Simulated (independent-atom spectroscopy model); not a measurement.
Calculated thin-foil intensities (RBEB ionisation, xraylib yields and rates) for an ideal detector. Only a fixed set of main lines is modelled (Kα, Kβ; from Sc Lℓ, Lη, Lα, Lβ1-4,6,15, Lγ1-3; from Gd Mα and Mβ, which are rough), and Siegbahn partners within 80 eV are merged at their weighted mean. Lines under 0.5 % are left out. Conditions: 300 keV beam, spectrum up to 10 keV.

Question: Which composition gives this spectrum?

```
energy (keV)  relative intensity
       1.740                88.3
       1.836                 2.5
       4.289                 3.9
       4.730                 1.2
       4.838               100.0
       5.263                44.4
       5.276                 6.8
       5.363                10.3
       5.434                0.89
       5.613                16.2
       6.054                 7.4
       6.335                 4.0
```

In this model the signal per atom, relative to the largest, is 0.883 for the peak at 1.740, 1.00 for the peak at 4.838.

A. CeSi₂
B. Ce₂Si₃
C. Ce₅Si₃
D. CeSi

Answer: D. Assignments: 1.740 Si Kα1,2, 1.836 Si Kβ1,3, 4.289 Ce Lℓ, 4.730 Ce Lη, 4.838 Ce Lα1,2, 5.263 Ce Lβ1, 5.276 Ce Lβ4, 5.363 Ce Lβ3, 5.434 Ce Lβ6, 5.613 Ce Lβ2,15, 6.054 Ce Lγ1, 6.335 Ce Lγ2,3. Intensity over signal per atom gives Si 88.3/0.883 ≈ 100, Ce 100.0/1.00 ≈ 100, in the ratio 1 : 1.
